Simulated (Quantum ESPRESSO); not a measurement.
pw.x input (Quantum ESPRESSO 7.5; PBEsol, PseudoDojo standard norm-conserving files, scalar-relativistic):

```
&CONTROL
  calculation = 'scf'
  pseudo_dir = './pseudo'
  outdir = './out'
  tprnfor = .true.
  tstress = .true.
/
&SYSTEM
  ibrav = 0
  nat = 5
  ntyp = 2
  ecutwfc = 84.0
  ecutrho = 336.0
  occupations = 'smearing'
  smearing = 'fd'
  degauss = 0.002
  nbnd = 25
/
&ELECTRONS
  conv_thr = 5e-10
/
ATOMIC_SPECIES
F 18.9984 F.upf
Sn 118.7100 Sn.upf
CELL_PARAMETERS angstrom
 -2.067946212000   2.067946212000   4.045580937000
  2.067946212000  -2.067946212000   4.045580937000
  2.067946212000   2.067946212000  -4.045580937000
ATOMIC_POSITIONS crystal
F   0.764843469300   0.764843469300   0.000000000000
F   0.235156530700   0.235156530700  -0.000000000000
F   0.500000000000   0.000000000000   0.500000000000
F   0.000000000000   0.500000000000   0.500000000000
Sn   0.000000000000   0.000000000000   0.000000000000
K_POINTS automatic
10 10 10 0 0 0
```

End of the output:

```
     total energy              =    -353.97364599 Ry
     estimated scf accuracy    <       0.00000039 Ry
     total energy              =    -353.97364607 Ry
     estimated scf accuracy    <       0.00000001 Ry
     total energy              =    -353.97364608 Ry
     estimated scf accuracy    <          2.2E-09 Ry
[...]
     the Fermi energy is     3.9231 ev
!    total energy              =    -353.97364608 Ry
     estimated scf accuracy    <          1.4E-11 Ry
     smearing contrib. (-TS)   =       0.00000000 Ry
     internal energy E=F+TS    =    -353.97364608 Ry
     The total energy is F=E-TS. E is the sum of the following terms:
     one-electron contribution =    -160.86761953 Ry
     hartree contribution      =     105.77520779 Ry
     xc contribution           =     -87.13568871 Ry
     ewald contribution        =    -211.74554563 Ry
     convergence has been achieved in  10 iterations
     Forces acting on atoms (cartesian axes, Ry/au):
     atom    1 type  1   force =     0.00000000    0.00000000    0.01359167
     atom    2 type  1   force =     0.00000000    0.00000000   -0.01359167
     atom    3 type  1   force =     0.00000000    0.00000000    0.00000000
     atom    4 type  1   force =    -0.00000000   -0.00000000    0.00000000
     atom    5 type  2   force =     0.00000000    0.00000000    0.00000000
     Total force =     0.019222     Total SCF correction =     0.000001
     Computing stress (Cartesian axis) and pressure
          total   stress  (Ry/bohr**3)                   (kbar)     P=      -24.90
  -0.00015451   0.00000000   0.00000000          -22.73        0.00        0.00
   0.00000000  -0.00015451   0.00000000            0.00      -22.73        0.00
   0.00000000   0.00000000  -0.00019868            0.00        0.00      -29.23
```
In a gapped system the printed Fermi energy is only some level inside the gap.

Spin-orbit coupling is not included.

Geometry relaxed with PBE+D3(BJ).
